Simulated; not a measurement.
Data:

TiB$_{2}$:
```xyz
3
Lattice="2.9523 0.0000 0.0000 0.0000 2.9523 0.0000 0.0000 0.0000 3.4820" Properties=species:S:1:pos:R:3 pbc="T T T"
B      1.4762     0.0000     0.0000
B      0.0000     1.4762     0.0000
Ti     0.0000     0.0000     1.7410
```

This is the PBE-relaxed structure.

All from plane-wave PAW PBE, unless another level is named. Predict the electronic character.

metallic (no gap).

Next, the density of states at the Fermi level?

0.38 states/eV per atom (mean over ±0.08 eV).

Give the formation energy from the elements (no fitted shifts).

0.12 eV/atom.

Space group P4/mmm. A made-up cell: these elements were put on the sites of a structure type; neither database checked (COD, Materials Project) lists it. It is not the phase usual at ambient conditions (space group No. 191). The cell was relaxed with PBE under the symmetry of its start; whether a distortion lowers the energy is not shown. No spin polarisation was allowed. The references are the lowest solids computed at this level, not always the standard phases.

Potentials: the later of the program's two PAW sets.
